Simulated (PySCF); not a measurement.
# C2H3N3 (SMILES c1nc[nH]n1): properties at several levels of theory

**Molecular properties.** Dipole moment: 2.84 D (PBE/def2-TZVP, PySCF) [1]. Dipole moment: 2.85 D (PBE/def2-TZVP, PySCF) [2]. Dipole moment: 2.88 D (r2SCAN/def2-TZVP, PySCF) [1]. Dipole moment: 2.89 D (r2SCAN/def2-TZVP, PySCF) [2]. Highest occupied level: -6.54 eV (PBE/def2-TZVP, PySCF) [2]. Highest occupied level: -6.56 eV (PBE/def2-TZVP, PySCF) [1]. Highest occupied level: -6.90 eV (r2SCAN/def2-TZVP, PySCF) [2]. Highest occupied level: -6.92 eV (r2SCAN/def2-TZVP, PySCF) [1]. Mean static polarisability: 40.6 bohr³ (PBE/def2-TZVP, PySCF) [2]. Mean static polarisability: 40.9 bohr³ (PBE/def2-TZVP, PySCF) [1]. Mean static polarisability: 40.2 bohr³ (r2SCAN/def2-TZVP, PySCF) [1]. Mean static polarisability: 39.8 bohr³ (r2SCAN/def2-TZVP, PySCF) [2]. Orbital gap: 5.50 eV (PBE/def2-TZVP, PySCF) [1]. Orbital gap: 5.55 eV (PBE/def2-TZVP, PySCF) [2]. Orbital gap: 6.05 eV (r2SCAN/def2-TZVP, PySCF) [1]. Orbital gap: 6.11 eV (r2SCAN/def2-TZVP, PySCF) [2].

[1] gas phase, geometry TPSSh-D3(BJ)/def2-SVP. [2] gas phase, geometry PBE0-D3(BJ)/def2-SVP.

Read each number with its level of theory.
